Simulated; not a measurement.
BaCuSF:
```cif
data_Ba2Cu2F2S2
_chemical_formula_sum 'Ba2 Cu2 S2 F2'
_space_group_name_H-M_alt 'P4/nmm :1'
_space_group_IT_number 129
_space_group_name_Hall 'P 4ab 2ab -1ab'
_cell_length_a 4.09287
_cell_length_b 4.09287
_cell_length_c 9.06821
_cell_angle_alpha 90.000
_cell_angle_beta 90.000
_cell_angle_gamma 90.000
loop_
_space_group_symop_operation_xyz
  'x, y, z'
  '-y+1/2, x+1/2, z'
  '-x, -y, z'
  'y+1/2, -x+1/2, z'
  'x+1/2, -y+1/2, -z'
  '-y, -x, -z'
  '-x+1/2, y+1/2, -z'
  'y, x, -z'
  '-x+1/2, -y+1/2, -z'
  'y, -x, -z'
  'x+1/2, y+1/2, -z'
  '-y, x, -z'
  '-x, y, z'
  'y+1/2, x+1/2, z'
  'x, -y, z'
  '-y+1/2, -x+1/2, z'
loop_
_atom_site_label
_atom_site_type_symbol
_atom_site_symmetry_multiplicity
_atom_site_Wyckoff_symbol
_atom_site_fract_x
_atom_site_fract_y
_atom_site_fract_z
_atom_site_occupancy
Ba1 Ba 2 c 0.50000 0.00000 0.17905 1
Cu1 Cu 2 b 0.50000 0.50000 0.50000 1
S1 S 2 c 0.00000 0.50000 0.35675 1
F1 F 2 a 0.00000 0.00000 0.00000 1
```

Relaxed at zero pressure with plane-wave PAW r²SCAN.

Q: The volume is raised by 6 % and shape and atoms relax at that volume. What pressure results, and how do the axes share the change?

A: -3.4 GPa; a 1.9 %, b 1.9 %, c 2.0 %; the energy rises by 13 meV/atom.

Q: The gap sampled on the k-mesh is 1.86 eV before. And after?

A: 1.85 eV.

Q: Give the new structure.

A: 
Space group P4/nmm, origin choice 1 (No. 129); a = b = 4.172 Å, c = 9.250 Å, α = β = γ = 90.00°

```
atom  site  symmetry       x       y       z
----  ----  --------  ------  ------  ------
Ba      2c       4mm  0.5000  0.0000  0.1772
Cu      2b      -4m2  0.5000  0.5000  0.5000
S       2c       4mm  0.0000  0.5000  0.3597
F       2a      -4m2  0.0000  0.0000  0.0000
```

The phase is kept; no other phase was compared at this pressure.

The first step of the workflow began from a Materials Project structure, measured or hypothetical; the Crystallography Open Database copy checked does not list it. Its standing as an ambient phase is unchecked. Symmetry was held in the r²SCAN relaxation; whether a distortion lowers the energy is not shown. The run is not spin-polarised. No Hubbard U is applied. Spin–orbit coupling is left out wherever it is not named.

Potentials: the later of the program's two PAW sets.
